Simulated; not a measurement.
SrTe (rock salt, Fm-3m), PBE in a plane-wave PAW code, all energies at zero smearing, with the estimated change up to a 700 eV cutoff added, with one set of potentials and settings (totals compare only within such a set). Cell of 2 atoms (1 Sr, 1 Te): -10527.680 eV.

| element | reference phase | E (eV/atom) |
|---|---|---|
| Sr | C2/m, 3 atoms in the cell | -3544.2201 |
| Te | P3_221, 3 atoms in the cell | -6979.9590 |

Formation energy per atom, worked out: (-10527.680 − 1×(-3544.2201) − 1×(-6979.9590))/2 = -1.751 eV/atom (-169 kJ per mol of atoms), at 0 K, without zero-point energy or fitted corrections.

Symmetry was held in the PBE relaxation. The references are the lowest solids computed at this level, not always the standard phases. Spin–orbit coupling is left out wherever it is not named.

Potentials: the later of the program's two PAW sets.
